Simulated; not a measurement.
Zr (hcp (Mg type), space group No. 194) at seven volumes, PBEsol (plane waves, PAW), shape and atoms relaxed at each. One row is withheld.

| V (Å³/atom) | P (GPa) |
|---|---|
| 20.444 | 10.53 |
| 21.118 | ? |
| 21.792 | 3.13 |
| 22.466 | 0.00 |
| 23.140 | -2.78 |
| 23.814 | -5.23 |
| 24.488 | -7.38 |

Problem. Fit the shown pressures and predict the withheld one.

Solution. P = (3/2)B₀(x^(7/2) − x^(5/2))[1 + (3/4)(B′ − 4)(x − 1)] with x = (V₀/V)^(2/3). Least squares on the six rows gives V₀ = 22.466 Å³/atom, B₀ = 97.6 GPa, B′ = 2.93. At V = 21.118, x = 1.0421 and P = 6.60 GPa. The run itself gave 6.60 GPa.

Space group P6_3/mmc (hcp (Mg type)). The PBEsol relaxation kept the symmetry of its start; of distortions, only those at the zone centre were tested. The run is not spin-polarised.

Potentials: the earlier of the program's two PAW sets. The files were generated under PBE; for other functionals the program regenerates the frozen cores, and for LDA and PBEsol the local potential too.
